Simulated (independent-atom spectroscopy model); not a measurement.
Calculated for a thin film: kinematic factor at the mean atomic weight, Rutherford cross section in the laboratory frame with L'Ecuyer screening, area = atoms × cross section. Energy loss, isotope splitting and nuclear resonances are left out, resolution is ideal, and atoms about as light as the ion give no peak. Conditions: 2 MeV ⁴He ions, scattering angle 170°.

**Question.** Which composition gives this spectrum?

| energy (keV) | relative intensity |
| --- | --- |
| 427 | 0.75 |
| 1527 | 43.5 |
| 1826 | 100.0 |

In this model the signal per atom, relative to the largest, is 0.00377 for the peak at 427, 0.145 for the peak at 1527, 1.00 for the peak at 1826.

A. LuCoB₄
B. LuCo₃B₂
C. LuCo₄B
D. LuCo₄B₄

**Answer.** B. Assignments: 427 B, 1527 Co, 1826 Lu. Intensity over signal per atom gives B 0.75/0.00377 ≈ 200, Co 43.5/0.145 ≈ 300, Lu 100.0/1.00 ≈ 100, in the ratio 2 : 3 : 1.
